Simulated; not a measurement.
Ta2CoO6 in space group P4_2/mnm (No. 136; Ta on 4e, Co on 2a, O on 4g, O on 8j), r²SCAN in a plane-wave PAW code, all energies at zero smearing, with the estimated change up to a 700 eV cutoff added, with one set of potentials and settings (totals compare only within such a set). Cell of 18 atoms (4 Ta, 2 Co, 12 O): -56880.748 eV.

| element | reference phase | E (eV/atom) |
|---|---|---|
| Ta | Im-3m, 1 atoms in the cell | -9944.3222 |
| Co | Fm-3m, 1 atoms in the cell, spin-polarised | -5131.5584 |
| O | C2/m, 4 atoms in the cell, spin-polarised | -566.0281 |

Formation energy per atom, worked out: (-56880.748 − 4×(-9944.3222) − 2×(-5131.5584) − 12×(-566.0281))/18 = -2.667 eV/atom (-257 kJ per mol of atoms), at 0 K, without zero-point energy or fitted corrections.

The first step of the workflow began from a Materials Project structure, measured or hypothetical; the Crystallography Open Database files this formula in space group No. 136, but the cells were not matched. Its standing as an ambient phase is unchecked. Symmetry was held in the r²SCAN relaxation; its stability against distortions is not shown here. Magnetic state: ferromagnetic, chosen from 2 collinear starts compared on coarse meshes (ties went to the first, and starts can fall back to one state), not a proven ground state. Other orbital occupations within this spin state were not tried. No Hubbard U is applied. The references are the lowest solids computed at this level, not always the standard phases (solids in place of the gases). Spin–orbit coupling is left out wherever it is not named.

Potentials: the later of the program's two PAW sets.
